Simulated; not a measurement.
**Property card for two-dimensional W2CS2**

W2CS2:
```xyz
5
Lattice="3.0800 0.0000 0.0000 -1.5400 2.6674 0.0000 0.0000 0.0000 38.0000" Properties=species:S:1:pos:R:3 pbc="T T F"
S      0.0000     1.7782    16.0860
W      1.5400     0.8891    17.6746
C      0.0000     0.0000    19.0340
W      0.0000     1.7782    20.2956
S      0.0000     0.0000    21.9140
```
The layer is periodic in x and y and isolated along z.

Method: plane-wave PAW r²SCAN+D4. Lattice and atoms are relaxed at this level; other levels are named.

**Structure**

```yaml
In-plane lattice: a = 3.080 Å
distance_between_the_outermost_nuclei: 5.83 Å
```

**Electronic structure**

```yaml
electronic_character: metallic
work_function: 5.17 from the upper, 4.77 eV from the lower vacuum level
step_of_the_vacuum_level_across_the_layer: 0.39 eV
Gap with spin–orbit coupling: none
```

Space group P3m1 (M2XT2 MXene (mixed sites)-type). The layer was typed in or built on a layer type; whether it exists free-standing was not checked. The cell was relaxed with r²SCAN+D4 under the symmetry of its start; its stability against distortions is not shown here. No spin polarisation was allowed. Spin–orbit coupling is left out wherever it is not named.

Potentials: the later of the program's two PAW sets.
